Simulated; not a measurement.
A starting guess for LiF:

```xyz
4
Lattice="3.1000 0.0000 0.0000 -1.5500 2.6847 0.0000 0.0000 0.0000 4.6000" Properties=species:S:1:pos:R:3 pbc="T T T"
Li     0.0000     1.7898     3.4500
F      1.5500     0.8949     3.4500
F      0.0000     1.7898     1.1500
Li     1.5500     0.8949     1.1500
```

Problem. What pressure does DFT-PBE with PAW potentials find here?

Solution. 5.1 GPa.

Problem. Cell and atoms are relaxed under the start's symmetry. What changes?

Solution. The volume grows by 2.7 % and the energy changes by -39 meV/atom; space group P6_3/mmc. Structure at the end of this first relaxation, on a 9×9×5 k-mesh:
```xyz
4
Lattice="3.3283 0.0000 0.0000 -1.6642 2.8824 0.0000 0.0000 0.0000 4.0978" Properties=species:S:1:pos:R:3 pbc="T T T"
Li     0.0000     1.9216     3.0734
F      1.6642     0.9608     3.0734
F      0.0000     1.9216     1.0245
Li     1.6642     0.9608     1.0245
```

The start of the workflow was typed in or built on a structure type; neither database checked (COD, Materials Project) lists it. It is not the phase usual at ambient conditions (space group No. 225). The cell was relaxed with PBE under the symmetry of its start; whether a distortion lowers the energy is not shown.

Potentials: the later of the program's two PAW sets.
